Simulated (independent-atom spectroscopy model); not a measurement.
## Ho₂InGe₂: ion backscattering

Material: Ho₂InGe₂, density 8.983 g/cm³ (from a cell in the Crystallography Open Database). Calculated for a thin film: kinematic factor at the mean atomic weight, Rutherford cross section in the laboratory frame with L'Ecuyer screening, area = atoms × cross section. Energy loss, isotope splitting and nuclear resonances are left out, resolution is ideal, and atoms about as light as the ion give no peak.

Conditions: 3 MeV ⁷Li ions, scattering angle 160°.

```
energy (keV)  assignment  relative intensity  kinematic factor  cross section (b/sr)
        2060          Ge                22.7            0.6866                  1.38
        2366          In                26.8            0.7887                  3.25
        2543          Ho               100.0            0.8478                  6.08
```

Problem. How do the shares of the listed intensity compare with the atomic fractions?

Solution. Ho: 66.9 % of the intensity, 40.0 % of the atoms; In: 17.9 % of the intensity, 20.0 % of the atoms; Ge: 15.2 % of the intensity, 40.0 % of the atoms. The Rutherford cross section grows roughly as Z².
